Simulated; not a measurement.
Problem. ScPt₃ (Cu3Au type, space group No. 221) is relaxed with PBE (plane waves, PAW). What lattice parameters of the conventional cell result?

Solution. a = 4.005 Å.

Space group Pm-3m (Cu3Au type). The workflow started from an entry of the Crystallography Open Database (COD). Its standing as an ambient phase is unchecked. The cell was relaxed with PBE under the symmetry of its start; whether a distortion lowers the energy is not shown. The run is not spin-polarised. Spin–orbit coupling is left out wherever it is not named.

Potentials: the later of the program's two PAW sets.
